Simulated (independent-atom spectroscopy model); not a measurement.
Angle-resolved photoemission from 7 nm Nb₂O₅ on Al₂O₃

Model calculation of the angle-resolved photoelectron peak ratio of a uniform film on a substrate, with effective attenuation lengths from TPP-2M inelastic mean free paths (nominal band gaps) corrected for elastic scattering by the single-scattering albedo, Dirac-Hartree-Slater cross sections, magic-angle geometry in the dipole approximation. Angles are from the surface normal. Film Nb₂O₅ (4.11 g/cm³) on Al₂O₃ (3.95 g/cm³), photon energy 1253.6 eV, peaks Nb 3d5/2 (film) and Al 2s (substrate).

Attenuation lengths: 1.88 nm for the film peak in the film, 2.00 nm for the substrate peak in the film and 2.39 nm in the substrate.

The ratio is R = R∞·[1 − exp(−d/(L_f cos θ))]/exp(−d/(L_s cos θ)), with L_f and L_s the first two lengths and R∞ = 2.260 the ratio of the bulk signals, which holds the third.

```
emission angle (°)  film/substrate ratio
                 0                  72.4
                10                  76.5
                20                  91.1
                30                   126
                40                   214
```
